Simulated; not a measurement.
Input:

Input:
```yaml
crystal:
  lattice:
    - [0.0, 5.3849095984, 5.3849095984]
    - [5.3849095984, 0.0, 5.3849095984]
    - [5.3849095984, 5.3849095984, 0.0]
  atoms:
    - { symbol: Cs, position: [0.25, 0.25, 0.25] }
    - { symbol: Cs, position: [0.75, 0.75, 0.75] }
    - { symbol: Pd, position: [0.0, 0.0, 0.0] }
    - { symbol: Br, position: [0.7682052633, 0.2317947367, 0.2317947367] }
    - { symbol: Br, position: [0.2317947367, 0.7682052633, 0.7682052633] }
    - { symbol: Br, position: [0.2317947367, 0.7682052633, 0.2317947367] }
    - { symbol: Br, position: [0.7682052633, 0.2317947367, 0.7682052633] }
    - { symbol: Br, position: [0.2317947367, 0.2317947367, 0.7682052633] }
    - { symbol: Br, position: [0.7682052633, 0.7682052633, 0.2317947367] }
kpoints:
  mp_grid: { grid: [5, 5, 5] }
  band_path:
    path:
      - [[0.0, 0.0, 0.0], [0.5, 0.0, 0.5], [0.625, 0.25, 0.625]]  # Γ-X-U
      - [[0.375, 0.375, 0.75], [0.0, 0.0, 0.0], [0.5, 0.5, 0.5], [0.5, 0.25, 0.75], [0.5, 0.0, 0.5]]  # K-Γ-L-W-X
      - [VBM, CBM]
    npoints: 18
hamiltonian:
  xc: r2scan
  pseudopotentials: { kind: paw }
scf:
  n_extra_bands: 18
  convergence: { dr2_threshold: 0.0000000001 }
  occupations: { method: fixed }
checkpoint: { write: static.run }
output:
  forces: true
  stress: true
  eigenvalues: true
  cutoff_correction: 700 eV
  dos:
    e_range: [-15.0, 12.0]
    de: 0.05
    nscf_kmesh: { grid: [7, 7, 7] }
    projected: { site_lists: { cell: [Br, Cs, Pd] } }
```

Output (shortened):

```
Pseudopotential: Cs, paw, valence charge 9
Pseudopotential: Pd, paw, valence charge 18
Pseudopotential: Br, paw, valence charge 7
Functional definition: r2SCAN
Crystal: 9 atoms, lattice volume = 312.295 Å³
Basis set: ecut = 500 eV, 7823 PW (Γ), exchange–correlation on 240×240×240 points (64 copies of the dense FFT grid, shifted against one another)
Bands: 57, of which v1, the nominal top of the filled ones, is band 39 counted from 1 (38 counted from 0)
Symmetry: 48 space group operations
Space group: Fm-3m (ITA 225), of the structure as read, at distance tolerance 6.8e-5 Å
k-points: 10 of 125
SCF iter   1: F=—  HF=-35125.383075 eV  |F-HF|=—  |Δ(HF+E_count)|=         —  Δρ=5.15e-3  dr2=9.00e-2  dr2_τ=9.55e-2  ethr=1.77e-3  ⟨swp⟩=4.0  Hψ=2278  notcnv=0  defer=160
preconditioner: auto → Resta (q_TF=auto, 2.165 Å⁻¹)
SCF iter   2: F=—  HF=-35125.462854 eV  |F-HF|=—  |Δ(HF+E_count)|=   7.98e-2  Δρ=3.71e-3  dr2=5.88e-2  dr2_τ=7.61e-3  ethr=1.15e-4  ⟨swp⟩=2.7  Hψ=1109  notcnv=0  defer=160
SCF iter   3: F=—  HF=-35125.455443 eV  |F-HF|=—  |Δ(HF+E_count)|=   7.41e-3  Δρ=1.66e-3  dr2=5.15e-3  dr2_τ=4.58e-4  ethr=7.53e-5  ⟨swp⟩=2.0  Hψ=679  notcnv=0  defer=160
SCF iter   4: F=—  HF=-35125.455400 eV  |F-HF|=—  |Δ(HF+E_count)|=   4.32e-5  Δρ=3.60e-4  dr2=3.46e-4  dr2_τ=2.48e-5  ethr=6.60e-6  ⟨swp⟩=2.0  Hψ=819  notcnv=0  defer=160
SCF iter   5: F=—  HF=-35125.455461 eV  |F-HF|=—  |Δ(HF+E_count)|=   6.19e-5  Δρ=1.07e-4  dr2=4.20e-5  dr2_τ=2.58e-6  ethr=4.44e-7  ⟨swp⟩=3.0  Hψ=896  notcnv=0  defer=160
SCF iter   6: F=—  HF=-35125.455475 eV  |F-HF|=—  |Δ(HF+E_count)|=   1.34e-5  Δρ=2.00e-5  dr2=2.08e-6  dr2_τ=1.67e-7  ethr=5.39e-8  ⟨swp⟩=3.0  Hψ=943  notcnv=0  defer=155
SCF iter   7: F=—  HF=-35125.455705 eV  |F-HF|=—  |Δ(HF+E_count)|=   2.31e-4  Δρ=4.38e-6  dr2=1.65e-7  dr2_τ=2.01e-9  ethr=2.67e-9  ⟨swp⟩=2.8  Hψ=881  notcnv=0  defer=149
SCF iter   8: F=—  HF=-35125.455706 eV  |F-HF|=—  |Δ(HF+E_count)|=   1.00e-7  Δρ=1.23e-6  dr2=6.82e-9  dr2_τ=4.18e-10  ethr=2.12e-10  ⟨swp⟩=2.0  Hψ=685  notcnv=0  defer=149
SCF iter  10: F=-35125.455706 eV  HF=-35125.455706 eV  |F-HF|=1.46e-11  |Δ(HF+E_count)|=  1.89e-10  Δρ=4.17e-8  dr2=4.96e-12  dr2_τ=7.88e-13  ethr=1.00e-12  ⟨swp⟩=20.8  Hψ=4608  notcnv=0
SCF 1 converged in 10 iterations: F = -35125.455706 eV  dr2 = 4.96e-12
NSCF: frozen V_eff on 16 k-points
NSCF: frozen V_eff on 16 k-points
NSCF: frozen V_eff on 16 k-points
NSCF: frozen V_eff on 5 k-points
NSCF: frozen V_eff on 5 k-points
NSCF: frozen V_eff on 5 k-points
NSCF: frozen V_eff on 3 k-points
NSCF: frozen V_eff on 129 k-points
NSCF: frozen V_eff on 20 k-points
SCF converged after 10 iterations
Free energy (F): -35125.455706 eV
Harris-Foulkes:  -35125.455706 eV  (|F-HF|=1.46e-11)
Internal energy: -35125.455706 eV  (E = F + TS)
E sigma→0 (E₀):  -35125.455706 eV
Estimated correction to a cutoff of 700 eV: -0.015808 eV
Fermi energy:    2.630168 eV
--- Per-component energies (eV) ---
  E_band       = -682.217359
  E_kinetic    = 1598.287969
  E_local      = -6424.977903  (includes V_loc(G=0)·N_el)
  E_nonlocal   = 693.766972
  E_hartree    = 2513.461505
  E_xc         = -1988.548591
  E_vxc        = -1192.939366  (∫ρ·V_xc dr)
  E_paw        = -27578.235801  (= ΣΔE_a)
  E_vpaw       = -448.082332  (= ΣTr[D̂ρ^β])
  E_aug_tail   = 0.000109  (compensation charges beyond the density's cutoff)
  E_vtau       = 64.804178  (kinetic-family band-sum trace: ∫τ·v_τ [+ j·A + Jᵃ·Aᵃ] dr)
  E_ewald      = -3937.908475
  E_core_change = -1.301490  (= ΣΔE_core)
  E_smearing   =  0.000000  (= −TS)
  E_closure    =  0.000000  (closes the sum)
  Σ components = -35125.455706   (vs F -35125.455706, Δ=0.00e0)
  [band-id]    e_kinetic+e_local+e_nonlocal+2·e_hartree+e_vxc+e_vpaw+e_augmentation_tail+e_vtau = -682.217363   (vs E_band -682.217359, Δ=-4.33e-6)
--- Forces (eV/Å), atoms counted from 1 ---
  atom   1  Cs     0.00000000     0.00000000     0.00000000
  atom   2  Cs     0.00000000     0.00000000     0.00000000
  atom   3  Pd     0.00000000     0.00000000     0.00000000
  atom   4  Br     0.00087133     0.00000000     0.00000000
  atom   5  Br    -0.00087133     0.00000000     0.00000000
  atom   6  Br     0.00000000     0.00087133     0.00000000
  atom   7  Br     0.00000000    -0.00087133     0.00000000
  atom   8  Br     0.00000000     0.00000000     0.00087133
  atom   9  Br     0.00000000     0.00000000    -0.00087133
  max |Σ_I F_I| component: 1.69e-17 eV/Å
--- Stress (GPa, compression-positive) ---
        0.002287       0.000000       0.000000
        0.000000       0.002287       0.000000
        0.000000       0.000000       0.002287
  P = ⅓ Tr σ = 0.0023 GPa (0.023 kbar)
--- Band table (eV; the first three rows and the last of 10) ---
  k-point 0: bands = ["-84.7329", "-49.5656", "-49.5656", "-49.5656", "-17.2660", "-17.2510", "-11.7024", "-11.1137", "-11.1137", "-11.1137", "-11.0058", "-11.0058", "-3.9328", "-3.9328", "-3.9328", "-3.7995", "-3.7995", "-3.7995", "-1.5395", "-1.4895", …
  k-point 1: bands = ["-84.7329", "-49.5656", "-49.5656", "-49.5656", "-17.2642", "-17.2520", "-11.6850", "-11.1457", "-11.1051", "-11.1051", "-11.0164", "-11.0164", "-3.9061", "-3.9061", "-3.8681", "-3.7970", "-3.7970", "-3.7671", "-1.5209", "-1.5209", …
  k-point 2: bands = ["-84.7329", "-49.5656", "-49.5656", "-49.5656", "-17.2598", "-17.2552", "-11.6519", "-11.2022", "-11.0837", "-11.0837", "-11.0410", "-11.0410", "-3.8514", "-3.8514", "-3.8038", "-3.8038", "-3.7525", "-3.7185", "-1.5676", "-1.5676", …
  k-point 9: bands = ["-84.7329", "-49.5656", "-49.5656", "-49.5656", "-17.2584", "-17.2559", "-11.6330", "-11.1844", "-11.1236", "-11.1068", "-11.0515", "-11.0222", "-3.8063", "-3.7947", "-3.7851", "-3.7514", "-3.7475", "-3.7353", "-1.6721", "-1.5473", …
```

Cost: very roughly 4 core-minutes on shared cores.

The first step of the workflow began from a Materials Project structure, measured or hypothetical; the Crystallography Open Database copy checked does not list it. Its standing as an ambient phase is unchecked. The r²SCAN relaxation kept the symmetry of its start; whether a distortion lowers the energy is not shown. The run is not spin-polarised. Scalar-relativistic: spin–orbit coupling is off unless named, which matters more the heavier the elements.

Potentials: the later of the program's two PAW sets.

The program is a plane-wave DFT code.
